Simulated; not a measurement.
A run. Input:

Input:
```yaml
crystal:
  lattice:
    - [4.3374298044, 0.0, 0.0]
    - [0.0, 4.3374298044, 0.0]
    - [0.0, 0.0, 7.0737745301]
  atoms:
    - { symbol: La, position: [0.0, 0.5, 0.3075135602] }
    - { symbol: La, position: [0.5, 0.0, 0.6924864398] }
    - { symbol: Ge, position: [0.0, 0.5, 0.8190724306] }
    - { symbol: Ge, position: [0.5, 0.0, 0.1809275694] }
    - { symbol: Ru, position: [0.0, 0.0, 0.0] }
    - { symbol: Ru, position: [0.5, 0.5, 0.0] }
kpoints:
  mp_grid: { grid: [10, 10, 6] }
hamiltonian:
  xc: r2scan
  pseudopotentials: { paw: { folder: ./paw }, kind: paw }
scf:
  occupations: { method: gaussian, width: 0.05 }
relax:
  f_tol: 0.01
  max_steps: 60
  cell: { stress_tol: 0.008 }
output: { eigenvalues: true }
```

Output (shortened):

```
Pseudopotential: La, paw, valence charge 11
Pseudopotential: Ge, paw, valence charge 14
Pseudopotential: Ru, paw, valence charge 16
Functional definition: r2SCAN
Crystal: 6 atoms, lattice volume = 133.081 Å³
Basis set: ecut = 500 eV, 3361 PW (Γ), exchange–correlation on 128×128×216 points (64 copies of the dense FFT grid, shifted against one another)
Bands: 50, of which v1, the nominal top of the filled ones, is band 41 counted from 1 (40 counted from 0)
Symmetry: 16 space group operations
Space group: P4/nmm (ITA 129), of the structure as read, at distance tolerance 5.1e-5 Å
k-points: 84 of 600
SCF iter   1: F=—  HF=-32935.321132 eV  |F-HF|=—  |Δ(HF+E_count)|=         —  Δρ=2.28e-1  dr2=2.26e2  dr2_τ=4.89e0  ethr=3.10e-3  ⟨swp⟩=6.1  Hψ=14764  notcnv=0
preconditioner: auto → Kerker (q_TF=auto, 2.517 Å⁻¹)
SCF iter   2: F=—  HF=-32925.114708 eV  |F-HF|=—  |Δ(HF+E_count)|=    1.02e1  Δρ=1.25e-1  dr2=3.96e1  dr2_τ=1.06e1  ethr=3.10e-3  ⟨swp⟩=12.2  Hψ=29961  notcnv=0  defer=200
SCF iter   3: F=—  HF=-32921.791552 eV  |F-HF|=—  |Δ(HF+E_count)|=    3.32e0  Δρ=3.85e-2  dr2=2.70e0  dr2_τ=8.81e-2  ethr=3.10e-3  ⟨swp⟩=5.6  Hψ=10079  notcnv=0  defer=272
SCF iter   4: F=—  HF=-32921.499388 eV  |F-HF|=—  |Δ(HF+E_count)|=   2.92e-1  Δρ=9.85e-3  dr2=1.04e-1  dr2_τ=2.19e-2  ethr=3.10e-3  ⟨swp⟩=5.0  Hψ=8079  notcnv=0  defer=334
SCF iter   5: F=—  HF=-32921.518368 eV  |F-HF|=—  |Δ(HF+E_count)|=   1.90e-2  Δρ=3.84e-3  dr2=3.29e-2  dr2_τ=8.13e-4  ethr=1.27e-4  ⟨swp⟩=5.7  Hψ=8390  notcnv=0  defer=339
SCF iter   6: F=—  HF=-32921.522648 eV  |F-HF|=—  |Δ(HF+E_count)|=   4.28e-3  Δρ=1.50e-3  dr2=4.86e-3  dr2_τ=5.78e-5  ethr=4.01e-5  ⟨swp⟩=4.0  Hψ=7526  notcnv=0  defer=338
SCF iter   7: F=—  HF=-32921.521959 eV  |F-HF|=—  |Δ(HF+E_count)|=   6.89e-4  Δρ=7.51e-4  dr2=2.54e-3  dr2_τ=3.96e-5  ethr=5.92e-6  ⟨swp⟩=2.4  Hψ=6971  notcnv=0  defer=338
SCF iter   8: F=—  HF=-32921.522987 eV  |F-HF|=—  |Δ(HF+E_count)|=   1.03e-3  Δρ=5.16e-4  dr2=1.76e-3  dr2_τ=1.56e-5  ethr=3.09e-6  ⟨swp⟩=2.8  Hψ=6756  notcnv=0  defer=338
SCF iter  13: F=-32921.523171 eV  HF=-32921.523171 eV  |F-HF|=3.13e-8  |Δ(HF+E_count)|=   4.97e-8  Δρ=4.38e-6  dr2=5.79e-8  dr2_τ=3.94e-9  ethr=1.22e-10  ⟨swp⟩=23.1  Hψ=29286  notcnv=0
SCF 1 converged in 13 iterations: F = -32921.523171 eV  dr2 = 5.79e-8
relax step   1: F+E_penalty+E_count = -32921.52317139 eV  Δ(F+E_penalty+E_count) = +0.000e0 eV  max|allowed force component| = 6.685e-3 eV/Å  Δτ_max = 0.0000 Å  P = +0.066 GPa  Ω = 133.081 Å³  (13 SCF iters, dr2 threshold 1.00e-7 eV, accepted)
Crystal: 6 atoms, lattice volume = 133.352 Å³
Basis set: ecut = 500 eV, 3385 PW (Γ), exchange–correlation on 128×128×216 points (64 copies of the dense FFT grid, shifted against one another)
iter 1 solved again at ethr=1.83e-6 eV; its pass at ethr=3.10e-3 eV (dr2=1.50e-3 eV) is discarded
SCF iter   1: F=—  HF=-32921.522809 eV  |F-HF|=—  |Δ(HF+E_count)|=         —  Δρ=5.80e-4  dr2=1.52e-3  dr2_τ=1.38e-4  ethr=1.83e-6  ⟨swp⟩=1.2  Hψ=19175  notcnv=0
preconditioner: auto → Kerker (q_TF=auto, 2.516 Å⁻¹)
SCF iter   2: F=—  HF=-32921.523110 eV  |F-HF|=—  |Δ(HF+E_count)|=   3.01e-4  Δρ=2.74e-4  dr2=1.08e-4  dr2_τ=4.73e-5  ethr=1.83e-6  ⟨swp⟩=2.0  Hψ=5163  notcnv=0
SCF iter   3: F=—  HF=-32921.523109 eV  |F-HF|=—  |Δ(HF+E_count)|=   1.48e-6  Δρ=1.17e-4  dr2=7.51e-5  dr2_τ=9.05e-7  ethr=1.32e-7  ⟨swp⟩=2.0  Hψ=5400  notcnv=0
SCF iter   4: F=—  HF=-32921.523103 eV  |F-HF|=—  |Δ(HF+E_count)|=   5.29e-6  Δρ=5.53e-5  dr2=2.14e-5  dr2_τ=5.76e-8  ethr=9.16e-8  ⟨swp⟩=1.2  Hψ=4222  notcnv=0
SCF iter   5: F=—  HF=-32921.523100 eV  |F-HF|=—  |Δ(HF+E_count)|=   3.80e-6  Δρ=1.61e-5  dr2=2.22e-6  dr2_τ=1.08e-8  ethr=2.61e-8  ⟨swp⟩=2.1  Hψ=6536  notcnv=0
SCF iter   6: F=—  HF=-32921.523097 eV  |F-HF|=—  |Δ(HF+E_count)|=   2.56e-6  Δρ=8.04e-6  dr2=1.58e-7  dr2_τ=4.34e-9  ethr=2.71e-9  ⟨swp⟩=2.3  Hψ=6837  notcnv=0
SCF iter   7: F=-32921.523097 eV  HF=-32921.523097 eV  |F-HF|=2.47e-9  |Δ(HF+E_count)|=   4.48e-8  Δρ=2.08e-6  dr2=6.18e-9  dr2_τ=5.13e-10  ethr=1.97e-11  ⟨swp⟩=6.3  Hψ=21367  notcnv=0
SCF 2 converged in 7 iterations: F = -32921.523097 eV  dr2 = 6.18e-9
relax step   2: F+E_penalty+E_count = -32921.52309717 eV  Δ(F+E_penalty+E_count) = +7.422e-5 eV  max|allowed force component| = 9.918e-3 eV/Å  Δτ_max = 0.0028 Å  P = -0.072 GPa  Ω = 133.352 Å³  energy of the carried Pulay correction = -5.477e-5 eV  (7 SCF …
Crystal: 6 atoms, lattice volume = 133.207 Å³
iter 1 solved again at ethr=6.00e-7 eV; its pass at ethr=3.10e-3 eV (dr2=4.92e-4 eV) is discarded
SCF iter   1: F=—  HF=-32921.523095 eV  |F-HF|=—  |Δ(HF+E_count)|=         —  Δρ=3.26e-4  dr2=4.95e-4  dr2_τ=4.17e-5  ethr=6.00e-7  ⟨swp⟩=1.6  Hψ=18846  notcnv=0
preconditioner: auto → Kerker (q_TF=auto, 2.516 Å⁻¹)
SCF iter   2: F=—  HF=-32921.523185 eV  |F-HF|=—  |Δ(HF+E_count)|=   8.98e-5  Δρ=1.54e-4  dr2=3.55e-5  dr2_τ=1.47e-5  ethr=6.00e-7  ⟨swp⟩=2.0  Hψ=5143  notcnv=0
SCF iter   3: F=—  HF=-32921.523185 eV  |F-HF|=—  |Δ(HF+E_count)|=   3.93e-8  Δρ=6.66e-5  dr2=2.62e-5  dr2_τ=3.20e-7  ethr=4.33e-8  ⟨swp⟩=2.0  Hψ=5398  notcnv=0
SCF iter   4: F=—  HF=-32921.523184 eV  |F-HF|=—  |Δ(HF+E_count)|=   7.48e-7  Δρ=3.14e-5  dr2=7.42e-6  dr2_τ=1.78e-8  ethr=3.20e-8  ⟨swp⟩=1.1  Hψ=4212  notcnv=0
SCF iter   5: F=—  HF=-32921.523179 eV  |F-HF|=—  |Δ(HF+E_count)|=   4.43e-6  Δρ=9.26e-6  dr2=7.88e-7  dr2_τ=3.37e-9  ethr=9.05e-9  ⟨swp⟩=2.2  Hψ=6510  notcnv=0
SCF iter   6: F=—  HF=-32921.523179 eV  |F-HF|=—  |Δ(HF+E_count)|=   7.43e-8  Δρ=4.70e-6  dr2=5.82e-8  dr2_τ=1.55e-9  ethr=9.61e-10  ⟨swp⟩=2.3  Hψ=6823  notcnv=0
SCF iter   7: F=—  HF=-32921.523179 eV  |F-HF|=—  |Δ(HF+E_count)|=   1.06e-8  Δρ=1.20e-6  dr2=2.18e-9  dr2_τ=1.69e-10  ethr=7.09e-11  ⟨swp⟩=2.1  Hψ=6677  notcnv=0
SCF iter   8: F=—  HF=-32921.523179 eV  |F-HF|=—  |Δ(HF+E_count)|=   1.26e-9  Δρ=3.29e-7  dr2=1.70e-10  dr2_τ=5.17e-12  ethr=2.66e-12  ⟨swp⟩=2.0  Hψ=6834  notcnv=0
SCF iter  10: F=-32921.523179 eV  HF=-32921.523179 eV  |F-HF|=0.00e0  |Δ(HF+E_count)|=    0.00e0  Δρ=3.53e-8  dr2=1.35e-12  dr2_τ=5.07e-14  ethr=1.00e-12  ⟨swp⟩=6.8  Hψ=19377  notcnv=0
SCF 3 converged in 10 iterations: F = -32921.523179 eV  dr2 = 1.35e-12
relax step   3: F+E_penalty+E_count = -32921.52317937 eV  Δ(F+E_penalty+E_count) = -7.977e-6 eV  max|allowed force component| = 4.511e-4 eV/Å  Δτ_max = 0.0013 Å  P = -0.002 GPa  Ω = 133.207 Å³  energy of the carried Pulay correction = -2.547e-5 eV  (10 SCF iters, accepted)
Crystal: 6 atoms, lattice volume = 133.207 Å³
iter 1 solved again at ethr=5.17e-7 eV; its pass at ethr=3.10e-3 eV (dr2=4.24e-4 eV) is discarded
SCF iter   1: F=—  HF=-32921.523205 eV  |F-HF|=—  |Δ(HF+E_count)|=         —  Δρ=1.44e-6  dr2=9.40e-10  dr2_τ=2.69e-9  ethr=5.17e-7  ⟨swp⟩=3.3  Hψ=27176  notcnv=0
preconditioner: auto → Kerker (q_TF=auto, 2.516 Å⁻¹)
SCF iter   2: F=—  HF=-32921.523205 eV  |F-HF|=—  |Δ(HF+E_count)|=   3.87e-8  Δρ=8.39e-7  dr2=1.83e-10  dr2_τ=2.98e-10  ethr=1.15e-12  ⟨swp⟩=4.5  Hψ=14193  notcnv=0
SCF iter   3: F=—  HF=-32921.523205 eV  |F-HF|=—  |Δ(HF+E_count)|=  1.38e-10  Δρ=5.12e-7  dr2=6.20e-11  dr2_τ=4.07e-11  ethr=1.00e-12  ⟨swp⟩=2.0  Hψ=5040  notcnv=0
SCF iter   4: F=—  HF=-32921.523205 eV  |F-HF|=—  |Δ(HF+E_count)|=  1.24e-10  Δρ=1.89e-7  dr2=1.42e-11  dr2_τ=4.44e-12  ethr=1.00e-12  ⟨swp⟩=1.0  Hψ=4200  notcnv=0
SCF iter   5: F=—  HF=-32921.523205 eV  |F-HF|=—  |Δ(HF+E_count)|=  1.46e-11  Δρ=3.97e-8  dr2=1.97e-12  dr2_τ=1.83e-13  ethr=1.00e-12  ⟨swp⟩=1.0  Hψ=4200  notcnv=0
SCF iter   6: F=-32921.523205 eV  HF=-32921.523205 eV  |F-HF|=7.28e-12  |Δ(HF+E_count)|=  7.28e-12  Δρ=2.18e-8  dr2=8.12e-13  dr2_τ=1.29e-13  ethr=1.00e-12  ⟨swp⟩=9.5  Hψ=17835  notcnv=0
SCF 4 converged in 6 iterations: F = -32921.523205 eV  dr2 = 8.12e-13
relax step   4: F+E_penalty+E_count = -32921.52320453 eV  Δ(F+E_penalty+E_count) = -2.516e-5 eV  max|allowed force component| = 4.541e-4 eV/Å  Δτ_max = 0.0000 Å  P = -0.002 GPa  Ω = 133.207 Å³  stress off target by 2.99e-3 GPa  SCF on the basis re-selected at …
basis re-selected at this cell: Δ(F+E_penalty+E_count) = -2.516e-5 eV, ΔP = +0.000 GPa vs the last step
the relaxation is at rest under the 16 symmetry operations that the run kept from its start: a minimum is not shown …
SCF converged after 6 iterations
Stability not checked: this state was not tested for a lower state beside it, because too few of the mixer's solves of this state at the end of the SCF gave a …
Free energy (F): -32921.523205 eV
Harris-Foulkes:  -32921.523205 eV  (|F-HF|=7.28e-12)
Internal energy: -32921.516541 eV  (E = F + TS)
E sigma→0 (E₀):  -32921.519873 eV
Entropy (-TS):   -0.006664 eV (-1.111 meV/atom)
Fermi energy:    13.879993 eV
--- Per-component energies (eV) ---
  E_band       = -612.068831
  E_kinetic    = 1484.816224
  E_local      = -11229.240767  (includes V_loc(G=0)·N_el)
  E_nonlocal   = 1440.418661
  E_hartree    = 4956.642583
  E_xc         = -731.025908
  E_vxc        = -934.316148  (∫ρ·V_xc dr)
  E_paw        = -21972.902263  (= ΣΔE_a)
  E_vpaw       = -1345.372770  (= ΣTr[D̂ρ^β])
  E_aug_tail   = 0.001316  (compensation charges beyond the density's cutoff)
  E_vtau       = 58.339503  (kinetic-family band-sum trace: ∫τ·v_τ [+ j·A + Jᵃ·Aᵃ] dr)
  E_ewald      = -6867.569406
  E_core_change = -2.656980  (= ΣΔE_core)
  E_smearing   = -0.006664  (= −TS)
  E_closure    =  0.000000  (closes the sum)
  Σ components = -32921.523205   (vs F -32921.523205, Δ=0.00e0)
  [band-id]    e_kinetic+e_local+e_nonlocal+2·e_hartree+e_vxc+e_vpaw+e_augmentation_tail+e_vtau = -612.068816   (vs E_band -612.068831, Δ=1.52e-5)
--- Forces (eV/Å), atoms counted from 1 ---
  atom   1  La     0.00000000     0.00000000    -0.00045414
  atom   2  La     0.00000000     0.00000000     0.00045414
  atom   3  Ge     0.00000000     0.00000000     0.00026139
  atom   4  Ge     0.00000000     0.00000000    -0.00026139
  atom   5  Ru     0.00000000     0.00000000     0.00000000
  atom   6  Ru     0.00000000     0.00000000     0.00000000
  max |Σ_I F_I| component: 1.08e-19 eV/Å
--- Stress (GPa, compression-positive) ---
       -0.002994       0.000000       0.000000
        0.000000      -0.002994       0.000000
        0.000000       0.000000      -0.000047
  P = ⅓ Tr σ = -0.0020 GPa (-0.020 kbar)
--- Band table (eV; the first three rows and the last of 84) ---
  k-point 0: bands = ["-60.4299", "-60.4051", "-29.8206", "-29.8206", "-29.6681", "-29.6681", "-29.6103", "-29.5708", "-19.7739", "-19.7157", "-10.7694", "-10.7634", "-10.7616", "-10.7555", "-10.7467", "-10.7467", "-10.7466", "-10.7466", "-10.7334", …
  k-point 1: bands = ["-60.4299", "-60.4051", "-29.8206", "-29.8206", "-29.6681", "-29.6681", "-29.6103", "-29.5708", "-19.7720", "-19.7177", "-10.7694", "-10.7634", "-10.7616", "-10.7555", "-10.7467", "-10.7467", "-10.7466", "-10.7466", "-10.7336", …
  k-point 2: bands = ["-60.4299", "-60.4051", "-29.8206", "-29.8206", "-29.6681", "-29.6681", "-29.6103", "-29.5708", "-19.7675", "-19.7221", "-10.7694", "-10.7634", "-10.7615", "-10.7555", "-10.7468", "-10.7468", "-10.7465", "-10.7465", "-10.7339", …
  k-point 83: bands = ["-60.4173", "-60.4173", "-29.8431", "-29.8431", "-29.6526", "-29.6526", "-29.5885", "-29.5885", "-19.7187", "-19.7187", "-10.7630", "-10.7630", "-10.7566", "-10.7566", "-10.7558", "-10.7558", "-10.7518", "-10.7518", "-10.7331", …
--- Relaxed structure (3 steps of the walk, 2 accepted, 1 SCFs on fresh bases) ---
  F+E_penalty+E_count = -32921.52320453 eV   max|allowed force component| = 4.541e-4 eV/Å   (the final SCF, on the basis selected at the relaxed cell)
  cell:  # Å, volume = 133.2075 Å³
    - [4.338743518715684, 0.0, 0.0]
    - [0.0, 4.338743518715684, 0.0]
    - [0.0, 0.0, 7.0762088794760745]
  atoms:
    - { symbol: La, position: [0.0, 0.5, 0.30741395180066156] }
    - { symbol: La, position: [0.5, 4.516862150444624e-40, 0.6925860481993387] }
    - { symbol: Ge, position: [0.0, 0.5, 0.8192508900026947] }
    - { symbol: Ge, position: [0.5, 4.516862150444624e-40, 0.18074910999730548] }
    - { symbol: Ru, position: [0.0, 0.0, 0.0] }
    - { symbol: Ru, position: [0.5, 0.5, 0.0] }
```

Cost: roughly 10 core-minutes on shared cores.

The workflow started from a Materials Project entry (that database holds measured and hypothetical structures alike); the Crystallography Open Database copy checked does not list it. Its standing as an ambient phase is unchecked. The r²SCAN relaxation kept the symmetry of its start; its stability against distortions is not shown here. The run is not spin-polarised. Scalar-relativistic: spin–orbit coupling is off unless named, which matters more the heavier the elements.

Potentials: the earlier of the program's two PAW sets. The files were generated under PBE; for other functionals the program regenerates the frozen cores, and for LDA and PBEsol the local potential too.

The program is a plane-wave DFT code.
